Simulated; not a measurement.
A geometry of BaF$_{2}$ away from equilibrium: step 3 of the relaxation of a generated cell, BaF2 built in the AFLOW prototype A2B_tP6_129_ac_c (C38, as in Cu2Sb). Calculation: PBEsol (plane waves to 420 eV, PAW, scalar-relativistic). Γ-centred k-mesh 6×6×4 on the run's cell (coarser than for final values), Fermi–Dirac smearing 0.05 eV. The plane waves were selected for a different cell earlier on the path.

```
BaF2
1.0
    4.05508     0.00000     0.00000
    0.00000     4.05508     0.00000
    0.00000     0.00000     6.25213
F Ba
4 2
Direct
  0.00000   0.00000   0.00000
  0.50000   0.50000   0.00000
  0.50000   0.00000   0.31962
  0.00000   0.50000   0.68038
  0.50000   0.00000   0.76094
  0.00000   0.50000   0.23906
```

Give the Cartesian forces on all atoms (eV/Å).


```json
[
 {"atom": "F1", "Fx": "0.00", "Fy": "0.00", "Fz": "0.00"},
 {"atom": "F2", "Fx": "0.00", "Fy": "0.00", "Fz": "0.00"},
 {"atom": "F3", "Fx": "0.00", "Fy": "0.00", "Fz": "0.84"},
 {"atom": "F4", "Fx": "0.00", "Fy": "0.00", "Fz": "-0.84"},
 {"atom": "Ba5", "Fx": "0.00", "Fy": "0.00", "Fz": "-0.25"},
 {"atom": "Ba6", "Fx": "0.00", "Fy": "0.00", "Fz": "0.25"}
]
```

The path ends in P4/nmm (No. 129). No spin polarisation in the result.

The run could not lose the symmetry of its start: the end is stationary, and may be a saddle point rather than a minimum.

The end of the path is a generated cell of BaF2: the first start was made by placing the elements on the sites of a structure type, and the end was not matched to a known phase here, so it may be hypothetical. Known forms of BaF2 include space group No. 225.
